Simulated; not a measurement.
The relaxed structure here is a generated cell of Te2Mo: the first start was made by placing the elements on the sites of a structure type, and the end was not matched to a known phase here, so it may be hypothetical. Known forms of Te2Mo include space group No. 194.

The end point of a relaxation of Te$_{2}$Mo. Method: r2SCAN (plane waves to 500 eV, PAW, scalar-relativistic).

```
CELL_PARAMETERS angstrom
      0.00000     5.82746     5.82746
      5.82746     0.00000     5.82746
      5.82746     5.82746     0.00000
ATOMIC_POSITIONS crystal
  Te 0.12500 0.12500 0.12500
  Te 0.62500 0.12500 0.12500
  Te 0.12500 0.62500 0.12500
  Te 0.12500 0.12500 0.62500
  Mo 0.25000 0.25000 0.25000
  Mo 0.00000 0.00000 0.00000
```

Task: Determine the symmetry and give the standard cell with its independent sites.

Result: Space group Fd-3m, origin choice 1 (No. 227); a = 11.655 Å, b = 11.655 Å, c = 11.655 Å, α = 90.00°, β = 90.00°, γ = 90.00°

```
atom  site  symmetry       x       y       z
----  ----  --------  ------  ------  ------
Te     16d      .-3m  0.6250  0.6250  0.6250
Mo      8b      -43m  0.5000  0.5000  0.5000
```

Shifting the origin by (1/2, 1/2, 1/2) gives the equivalent description with Te on 16c and Mo on 8a. This is the AFLOW prototype A2B_cF24_227_c_a (C9, as in SiO2).

Task: Give the shortest distances between elements (the closest pairs, up to four, under 3.6 Å).

Result: Mo–Te 2.52 Å.

```yaml
volume_per_atom: 65.97 Å³
band_gap: zero (metallic)
Density of states at the Fermi level: about 0.63 states/eV/atom (0.05 eV Fermi–Dirac broadening, 7×7×7 k-mesh)
```

The run was made without spin polarisation, so a magnetic state, which could change the cell and the metallic result, is not ruled out.

The run could not lose the symmetry of its start: the end is stationary, and may be a saddle point rather than a minimum.

All atoms sit on sites fixed by symmetry, so only the cell could relax.
